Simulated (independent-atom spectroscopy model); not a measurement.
**Hf₂Ge: microprobe k-ratios**

Material: Hf₂Ge, density 12.449 g/cm³ (from a DFT-relaxed cell). k-ratios are calculated against notional pure-element standards by Monte Carlo with 8000 tracks; absorption is included, secondary fluorescence is not, and H to Be give no line.

Beam 10 keV at normal incidence, take-off angle 40°.

```csv
line,mass share (%),k-ratio,k / mass fraction,escaping fraction,mean depth (nm)
Hf Mα,83.1,0.740,0.89,0.78,77
Ge Lα,16.9,0.172,1.02,0.73,80
```

Run: 0.28 s of CPU time on 1 thread of Intel(R) Xeon(R) Processor @ 2.60GHz (shared host), peak memory 0.87 GiB. The time includes the standards where they had not yet been cached.
